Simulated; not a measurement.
## Ti: stiffness from a series of strains

```
CELL_PARAMETERS angstrom
0.00000 2.03000 2.03000
2.03000 0.00000 2.03000
2.03000 2.03000 0.00000
ATOMIC_POSITIONS crystal
Ti 0.00000 0.00000 0.00000
```

The geometry is COD entry 1534878, unchecked; take it as a test cell.

All numbers below come from DFT, LDA, all-electron LAPW, scalar-relativistic.

Settings: a Γ-centred 15×15×15 k mesh, Fermi–Dirac smearing of 0.05 eV, basis error target 0.25 meV/atom, no spin polarisation.

The strain is applied along the Cartesian axes of the cell as listed (the other components stay zero). Fractional coordinates are held (clamped ions).

σ is the change of stress from the unstrained cell, whose pressure is -4.82 GPa (positive in compression); in σ tension is positive, so slopes are stress–strain coefficients at that pressure. In a metal the k mesh adds noise.

Only quantities that a quadratic follows smoothly over the whole series are listed; rougher ones are left out.

```csv
εzz,σzz (GPa),σxx (GPa)
-0.0300,-4.19,-2.96
-0.0100,-1.34,-0.94
0.0000,0.00,0.00
0.0100,1.26,0.92
0.0200,2.43,1.81
0.0300,3.55,2.67
```

Fit the series and read off the stiffness at zero strain.

Least-squares fits y = p0 + p1 x + p2 x² to the rows give σzz (GPa): p1 = 129, p2 = -350; σxx (GPa): p1 = 93.7, p2 = -170. So C11 = 129 GPa and C12 = 94 GPa, which gives B = (C11 + 2 C12)/3 = 106 GPa.

One run, at εzz = -0.0200, is withheld. Predict its row.

The fits give -2.73, -1.94; the run gave -2.75, -1.93.

Time and hardware: 7 timed runs behind this needed 8.1 to 18 s of wall time each (median 13 s), on one thread of Arm Neoverse V2 or Intel Xeon 6975P-C (Granite Rapids). Launch command: `dft run input.yaml --threads 1 --pin off --max-ram 3072MiB --backend cpu --events-out ev --progress --plain --runs-dir out`. The hosts were shared, and the program was a development build.
